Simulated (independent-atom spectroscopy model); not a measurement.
# NdMgSn: ion backscattering

Material: NdMgSn, density 5.805 g/cm³ (from a DFT-relaxed cell). Simulated ion backscattering from a thin film (Rutherford cross sections with L'Ecuyer screening, mean atomic weights, no energy loss or resonances); ideal resolution, and atoms about as light as the ion give no peak.

Input settings:

```yaml
task: "rbs"
elements: ["Nd", "Mg", "Sn"]
counts: [1, 1, 1]
density: 5.805   # g/cm^3
ion: "He"
ion_energy: 2.0   # MeV
scattering_angle: 170   # deg
```

Conditions: 2 MeV ⁴He ions, scattering angle 170°.

```
energy (keV)  assignment  relative intensity  kinematic factor  cross section (b/sr)
        1034          Mg                 3.8            0.5170                 0.179
        1749          Sn                69.6            0.8747                  3.25
        1791          Nd               100.0            0.8957                  4.67
```

Question: How do the shares of the listed intensity compare with the atomic fractions?

Answer: Nd: 57.7 % of the intensity, 33.3 % of the atoms; Sn: 40.1 % of the intensity, 33.3 % of the atoms; Mg: 2.2 % of the intensity, 33.3 % of the atoms. The Rutherford cross section grows roughly as Z².
